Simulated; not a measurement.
A starting guess for YN:

```
CELL_PARAMETERS angstrom
      1.68455     0.97258     2.88310
     -1.68455     0.97258     2.88310
      0.00000    -1.94515     2.88310
ATOMIC_POSITIONS crystal
  Y  0.76240 0.76240 0.76240
  N  0.23760 0.23760 0.23760
```

Question: What pressure and largest force component does plane-wave PAW PBE find here?

Answer: 9.1 GPa and 0.68 eV/Å.

Question: Cell and atoms are relaxed under the start's symmetry. What changes?

Answer: The volume grows by 4.2 % and the energy changes by -61 meV/atom; space group Fm-3m (from R3m). Structure at the end of this first relaxation, on a 9×9×9 k-mesh:
```
CELL_PARAMETERS angstrom
      1.73455     1.00144     2.83254
     -1.73455     1.00144     2.83254
      0.00000    -2.00289     2.83254
ATOMIC_POSITIONS crystal
  Y  0.75001 0.75001 0.75001
  N  0.24999 0.24999 0.24999
```

The cell was relaxed with PBE under the symmetry of its start. The run is not spin-polarised.

Potentials: the later of the program's two PAW sets.
